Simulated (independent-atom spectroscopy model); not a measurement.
Calculated for a thin film: kinematic factor at the mean atomic weight, Rutherford cross section in the laboratory frame with L'Ecuyer screening, area = atoms × cross section. Energy loss, isotope splitting and nuclear resonances are left out, resolution is ideal, and atoms about as light as the ion give no peak. Conditions: 3 MeV ⁷Li ions, scattering angle 150°.

Q: Which composition gives this spectrum?

| energy (keV) | relative intensity |
| --- | --- |
| 515 | 1.9 |
| 2224 | 15.6 |
| 2565 | 100.0 |

In this model the signal per atom, relative to the largest, is 0.00966 for the peak at 515, 0.312 for the peak at 2224, 1.00 for the peak at 2565.

A. Sr₂Er₃O₅
B. Sr₂Er₂O₅
C. Sr₂Er₂O₃
D. SrEr₂O₄

A: D. Assignments: 515 O, 2224 Sr, 2565 Er. Intensity over signal per atom gives O 1.9/0.00966 ≈ 200, Sr 15.6/0.312 ≈ 50, Er 100.0/1.00 ≈ 100, in the ratio 4 : 1 : 2.
